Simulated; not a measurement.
# Be: a form to analyse

```cif
data_Be8
_chemical_formula_sum 'Be8'
_space_group_name_H-M_alt 'Fd-3m :1'
_space_group_IT_number 227
_space_group_name_Hall 'F 4d 2 3 -1d'
_cell_length_a 4.93104
_cell_length_b 4.93104
_cell_length_c 4.93104
_cell_angle_alpha 90.000
_cell_angle_beta 90.000
_cell_angle_gamma 90.000
loop_
_atom_site_label
_atom_site_type_symbol
_atom_site_symmetry_multiplicity
_atom_site_Wyckoff_symbol
_atom_site_fract_x
_atom_site_fract_y
_atom_site_fract_z
_atom_site_occupancy
Be1 Be 8 a 0.00000 0.00000 0.00000 1
```

Compute the powder pattern for Mo Kα radiation (λ = 0.71073 Å).

Simulated powder pattern, Mo Kα, λ = 0.71073 Å (kinematic, ideal powder, no thermal factors, no anomalous dispersion; the 30 strongest lines at most, above 1 %, up to 2θ = 45°):

```tsv
2θ (°)	d (Å)	I/Imax (%)	hkl
14.34	2.847	100	(111)
23.52	1.743	65	(220)
27.66	1.487	41	(311)
33.51	1.233	12	(400)
36.62	1.131	18	(331)
41.35	1.007	24	(422)
43.98	0.949	13	(511)+(333)
```

Relaxed structure: r2SCAN, not spin-polarised, no dispersion term. These elements were put into this structure type; it need not be a real phase. Analysis: spglib and pymatgen, 0.01 Å.
